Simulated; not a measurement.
(CH3)3SiOH in its lowest state found on the top face of a (100) slab of Na (Im-3m (No. 229)), 4 planes, outer planes Na (top) and Na (bottom); 1 a cell of 66.52 Å², its atoms last:

```yaml
crystal:
  lattice:
    - [8.15590, 0.00000, 0.00000]
    - [0.00000, 8.15590, 0.00000]
    - [0.00000, 0.00000, 28.45892]
  atoms:
    - { symbol: Na, position: [0.25000, 0.75000, 0.28111] }
    - { symbol: Na, position: [0.25000, 0.25000, 0.28111] }
    - { symbol: Na, position: [0.75000, 0.75000, 0.28111] }
    - { symbol: Na, position: [0.75000, 0.25000, 0.28111] }
    - { symbol: Na, position: [0.50000, 0.50000, 0.35275] }
    - { symbol: Na, position: [0.50000, 0.00000, 0.35275] }
    - { symbol: Na, position: [0.00000, 0.50000, 0.35275] }
    - { symbol: Na, position: [0.00000, 0.00000, 0.35275] }
    - { symbol: Na, position: [0.74973, 0.24836, 0.42915] }
    - { symbol: Na, position: [0.74944, 0.75173, 0.42996] }
    - { symbol: Na, position: [0.24983, 0.25409, 0.42537] }
    - { symbol: Na, position: [0.25029, 0.74359, 0.42632] }
    - { symbol: Na, position: [0.00915, 0.00621, 0.50646] }
    - { symbol: Na, position: [0.00406, 0.49607, 0.50606] }
    - { symbol: Na, position: [0.48767, 0.00707, 0.50611] }
    - { symbol: Na, position: [0.49655, 0.49600, 0.50623] }
    - { symbol: C, position: [0.17623, 0.13470, 0.62968] }
    - { symbol: Si, position: [0.25232, 0.92418, 0.61529] }
    - { symbol: C, position: [0.47044, 0.89717, 0.63468] }
    - { symbol: C, position: [0.11858, 0.76054, 0.64113] }
    - { symbol: O, position: [0.24341, 0.91414, 0.55543] }
    - { symbol: H, position: [0.18599, 0.15873, 0.66762] }
    - { symbol: H, position: [0.04708, 0.15055, 0.61953] }
    - { symbol: H, position: [0.24811, 0.22862, 0.61108] }
    - { symbol: H, position: [0.51958, 0.77833, 0.62306] }
    - { symbol: H, position: [0.47992, 0.90239, 0.67323] }
    - { symbol: H, position: [0.55005, 0.99376, 0.62024] }
    - { symbol: H, position: [0.16196, 0.63772, 0.63111] }
    - { symbol: H, position: [0.11859, 0.76767, 0.67976] }
    - { symbol: H, position: [0.99122, 0.77268, 0.62897] }
    - { symbol: H, position: [0.25129, 0.80144, 0.54236] }
```

These are results of DFT PBE+D3(BJ), scalar-relativistic, plane waves, PAW, not measurements. Cutoff 420 eV; k points 3×3×1 on the computed 31-atom cell (Γ-centred); Gaussian smearing, width 0.10 eV; no spin polarisation. The cell repeats along c with a dipole correction in the vacuum.

The clean top face has a work function of 2.68 eV. Adsorption changes the slab's dipole along +c by Δp = +0.2153 e·Å a cell (+1.03 D an adsorbate).

Q: What change of work function does the Helmholtz equation give?

A: A sheet of dipoles makes a step in an electron's potential energy of −e·Δp/(ε0·A), and e/ε0 = 180.95 eV·Å for Δp in e·Å: −180.95 × (0.2153)/66.52 = -0.59 eV. This is the change of φ(top) − φ(bottom). If the bottom face is unmoved, φ(top) becomes 2.09 eV.

Q: How does that compare with the calculation?

A: φ(top) changes by -0.59 eV and φ(bottom) by -0.01 eV, so their difference changes by -0.58 eV. The bottom face hardly moves.

Q: What does the sign say about the electrons?

A: The change of dipole points out of the surface, so the work function falls. The molecule's own dipole can set this sign. Δp also holds the adsorbate's own dipole and the moves of the surface atoms, so it isn't a charge transfer alone.

Spin polarisation was left out, and a magnetic state may lie lower.

Wall-clock times, where recorded: PBE+D3(BJ) cell relaxation, 1.2 s; PBE+D3(BJ) single point (3 runs, 15 to 31 atoms), 8.3 to 21 s each; PBE+D3(BJ) relaxation (5 runs, 15 to 31 atoms), 25 s to 25 min each. They ran on 4 threads of various Arm Neoverse and Intel Xeon processors. Launch command of the longest: `dft run input.yaml --threads 4 --pin off --max-ram 12288MiB --backend cpu --events-out ev --progress --plain --runs-dir out`. This isn't a like-for-like benchmark. The hosts were shared with other jobs. The program was a development build.
